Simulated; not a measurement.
Here is the system:

AgI (zinc blende, space group No. 216), a = b = c = 6.577 Å, α = β = γ = 90.00°; the cell used has 2 atoms.

This is the r²SCAN-relaxed structure.

### Question
All from r²SCAN in a plane-wave PAW code, unless another level is named. Give the gap with spin–orbit coupling.

### Answer
1.60 eV.

### Question
What about the hole effective mass, band 1 of 3 at the edge?

### Answer
0.76 along [100], 2.9 along [110], 1.5 along [111] (mₑ).

### Question
Give the band gap.

### Answer
1.82 eV (direct).

### Question
What about the electron effective mass?

### Answer
0.20 mₑ (isotropic).

### Question
Next, the HSE06 gap on the r²SCAN cell?

### Answer
2.50 eV.

### Question
Next, the weight of the conduction-edge state by species (Voronoi cells)?

### Answer
Ag 68 %, I 32 %.

Space group F-43m (zinc blende). The r²SCAN relaxation kept the symmetry of its start; phonons on a q-mesh show no instability. The run is not spin-polarised. Spin–orbit coupling is left out wherever it is not named.

Potentials: the later of the program's two PAW sets.
